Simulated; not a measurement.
CdSe:
```xyz
2
Lattice="2.0102 1.1606 3.2826 -2.0102 1.1606 3.2826 0.0000 -2.3211 3.2826" Properties=species:S:1:pos:R:3 pbc="T T T"
Cd     0.0000     0.0000     2.4616
Se     0.0000     0.0000     7.3863
```

Relaxed with r²SCAN. Special points in fractions of this cell's reciprocal vectors: Γ (0.000, 0.000, 0.000); T (0.500, 0.500, 0.500); H2 (0.750, 0.250, 0.500); H0 (0.500, -0.250, 0.250); L (0.500, 0.000, 0.000); S0 (0.375, -0.375, 0.000); S2 (0.625, 0.000, 0.375); F (0.500, 0.000, 0.500).

**Question.** List the band energies nearest the Fermi level at these points for r²SCAN with spin–orbit coupling (plane waves, PAW).

**Answer.** In eV from the Fermi level; about four levels below and three above (degenerate sets whole), none deeper than 8.9 eV; points with the same levels are listed once.

| k | below | above |
|---|---|---|
| Γ | -0.64 -0.64 -0.64 -0.64 | 0.74 0.74 9.08 9.08 9.08 9.08 |
| T | -0.28 -0.28 -0.05 -0.05 | 3.45 3.45 5.57 5.57 |
| H2 | -3.38 -3.38 -3.13 -3.13 | 3.28 3.28 6.44 6.44 |
| S0 | -3.77 -3.77 -1.59 -1.59 | 1.83 1.83 6.66 6.66 |
| F | -2.17 -2.17 -0.09 -0.09 | 5.74 5.74 10.62 10.62 |

Space group Fm-3m (rock salt). This is a known high-pressure phase of the composition, computed here at zero pressure and temperature. The r²SCAN relaxation kept the symmetry of its start; of distortions, only those at the zone centre were tested. Point labels and valley counts follow the cell and symmetry of the run, lower than the named group. The Fermi level of a semimetal is unsure by some 0.05 eV on such meshes.

Potentials: the later of the program's two PAW sets.
